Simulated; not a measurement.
Relaxed-ion elastic tensor of CdTe (zinc blende, F-43m) in GPa (Voigt order), the unnamed program at the PBEsol level (PAW); density 5.83 g/cm³, 34.17 Å³ per atom.

|  | 1 | 2 | 3 | 4 | 5 | 6 |
|---|---|---|---|---|---|---|
| 1 | 52.8 | 35.7 | 35.7 | 0.0 | 0.0 | 0.0 |
| 2 | 35.7 | 52.8 | 35.7 | 0.0 | 0.0 | 0.0 |
| 3 | 35.7 | 35.7 | 52.8 | 0.0 | 0.0 | 0.0 |
| 4 | 0.0 | 0.0 | 0.0 | 19.8 | 0.0 | 0.0 |
| 5 | 0.0 | 0.0 | 0.0 | 0.0 | 19.8 | 0.0 |
| 6 | 0.0 | 0.0 | 0.0 | 0.0 | 0.0 | 19.8 |

Problem. Is the crystal mechanically stable?

Solution. Yes: the smallest eigenvalue of C is 17.2 GPa.

Problem. Work out the Voigt, Reuss and Hill averages.

Solution. K_V = 41.4, K_R = 41.4, K_H = 41.4; G_V = 15.3, G_R = 13.0, G_H = 14.2 GPa.

Problem. Give Young's modulus, Poisson's ratio, Pugh's ratio and the universal anisotropy index.

Solution. E = 9KG/(3K + G) = 38.2 GPa; ν = 0.35; K/G = 2.92 (ductile by the Pugh limit of 1.75); A_U = 5G_V/G_R + K_V/K_R − 6 = 0.89.

Problem. Estimate the sound speeds and the Debye temperature.

Solution. v_l = √((K + 4G/3)/ρ) = 3210 m/s, v_t = √(G/ρ) = 1560 m/s, mean 1750 m/s; Θ = (h/k)(3n/4πV)^(1/3) v_m = 161 K.

Problem. Give the Zener ratio and Young's modulus along [100], [110] and [111].

Solution. A = 2C44/(C11 − C12) = 2.31; 1/E = S11 − 2(S11 − S12 − S44/2)Γ with Γ = 0, 1/4, 1/3 gives 24.1, 40.0, 51.3 GPa.

The cell was relaxed with PBEsol under the symmetry of its start. Spin–orbit coupling is left out wherever it is not named.

Potentials: the earlier of the program's two PAW sets. The files were generated under PBE; for other functionals the program regenerates the frozen cores, and for LDA and PBEsol the local potential too.
